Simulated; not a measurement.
Ca (body-centred tetragonal, I4/mmm) at seven volumes, PBEsol (plane waves, PAW), shape and atoms free to relax at each. At the five largest volumes the cell stayed at the c/a it started from, as the relaxation stops at a stress tolerance of 0.05 GPa, so a small drift of c/a with volume can be missed there; at the two smallest the cell moved towards body-centred cubic, and at the smallest it nearly got there. One row is withheld.

| V (Å³/atom) | P (GPa) |
|---|---|
| 36.751 | ? |
| 37.963 | 1.16 |
| 39.174 | 0.57 |
| 40.386 | 0.01 |
| 41.597 | -0.48 |
| 42.809 | -0.91 |
| 44.020 | -1.30 |

Problem. Fit the shown pressures and predict the withheld one.

Solution. P = (3/2)B₀(x^(7/2) − x^(5/2))[1 + (3/4)(B′ − 4)(x − 1)] with x = (V₀/V)^(2/3). Least squares on the six rows gives V₀ = 40.418 Å³/atom, B₀ = 17.1 GPa, B′ = 2.66. At V = 36.751, x = 1.0655 and P = 1.84 GPa. The run itself gave 1.79 GPa.

The workflow started from a Materials Project entry (that database holds measured and hypothetical structures alike); the Crystallography Open Database copy checked does not list it. It is not the phase usual at ambient conditions (space group No. 225). The cell was relaxed with PBEsol under the symmetry of its start. At this level the phase is mechanically unstable.

Potentials: the earlier of the program's two PAW sets. The files were generated under PBE; for other functionals the program regenerates the frozen cores, and for LDA and PBEsol the local potential too.
